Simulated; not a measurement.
Crystals of one structure type (NiAs type), relaxed and computed with PBE in a plane-wave PAW code.

```
crystal  a (Å)  V (Å³/atom)  ΔH_f (eV/atom)  spin order and moments (μB)
-------  -----  -----------  --------------  ---------------------------
VSi      2.811        13.25           -0.35             moments vanished
YSi      3.835        25.07           -0.37           not spin-polarised
ZrSi     3.740        20.68           -0.50           not spin-polarised
NbSi     3.189        16.55           -0.35           not spin-polarised
SiSn     3.870        22.89            0.39           not spin-polarised
TaSi     3.045        16.04           -0.28           not spin-polarised
SiW      3.134        15.00           -0.09           not spin-polarised
```

Constructed cells (a structure type filled with these elements, in neither database checked): VSi, NiAs type; YSi, NiAs type; ZrSi, NiAs type; NbSi, NiAs type; SiSn, NiAs type; TaSi, NiAs type; SiW, NiAs type. Began spin-polarised and lost the moments: VSi, NiAs type. All cells were relaxed under the symmetry of their starts (and spin orders); stability against distortions was not tested throughout. Rows with no word on spin ran without spin polarisation. Spin–orbit coupling is left out wherever it is not named.

Potentials: the later of the program's two PAW sets.

Formation energies count from the lowest solids of the elements computed at the same level, not from gases.
